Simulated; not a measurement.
ZnO:
```cif
data_OZn
_chemical_formula_sum 'Zn1 O1'
_space_group_name_H-M_alt 'P 1'
_space_group_IT_number 1
_cell_length_a 2.97890
_cell_length_b 2.97890
_cell_length_c 2.97890
_cell_angle_alpha 60.000
_cell_angle_beta 60.000
_cell_angle_gamma 60.000
loop_
_space_group_symop_operation_xyz
  'x, y, z'
loop_
_atom_site_label
_atom_site_type_symbol
_atom_site_fract_x
_atom_site_fract_y
_atom_site_fract_z
_atom_site_occupancy
Zn1 Zn 0.50000 0.50000 0.50000 1
O1 O 0.00000 0.00000 0.00000 1
```

Relaxed with LDA.

Question: Decompose the optical modes at the zone centre into irreducible representations, and say which are infrared and Raman allowed.

Answer: Point group m-3m: Γ_opt = T1u. Infrared: T1u. Raman: none.

Question: Assign frequencies (DFPT, LDA (plane waves, PAW); without the LO–TO term).

Answer: T1u 245 cm⁻¹.

Space group Fm-3m (rock salt). This is a known high-pressure phase of the composition, computed here at zero pressure and temperature. The cell was relaxed with LDA under the symmetry of its start; phonons on a q-mesh show no instability.

Potentials: the later of the program's two PAW sets.
